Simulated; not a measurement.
Zr2O in space group R-3m (No. 166; Zr on 6c, O on 3a) at seven volumes, the unnamed program at the r²SCAN level (PAW), shape and atoms relaxed at each. One row is withheld.

```csv
V (Å³/atom),P (GPa)
14.426,18.22
14.902,?
15.378,5.20
15.853,0.00
16.329,-4.48
16.804,-8.32
17.280,-11.59
```

**Question.** Fit the shown pressures and predict the withheld one.

**Answer.** Third-order Birch–Murnaghan: P = (3/2)B₀(x^(7/2) − x^(5/2))[1 + (3/4)(B′ − 4)(x − 1)] with x = (V₀/V)^(2/3). Least squares on the six rows gives V₀ = 15.853 Å³/atom, B₀ = 160.0 GPa, B′ = 3.99. At V = 14.902, x = 1.0421 and P = 11.20 GPa. The run itself gave 11.23 GPa.

The start of the workflow was typed in or built on a structure type; neither database checked (COD, Materials Project) lists it. Whether it is the stable phase at ambient conditions was not checked. The r²SCAN relaxation kept the symmetry of its start; whether a distortion lowers the energy is not shown. No spin polarisation was allowed. The volume moved by -19 % from the start of the relaxation.

Potentials: the earlier of the program's two PAW sets. The files were generated under PBE; for other functionals the program regenerates the frozen cores, and for LDA and PBEsol the local potential too.
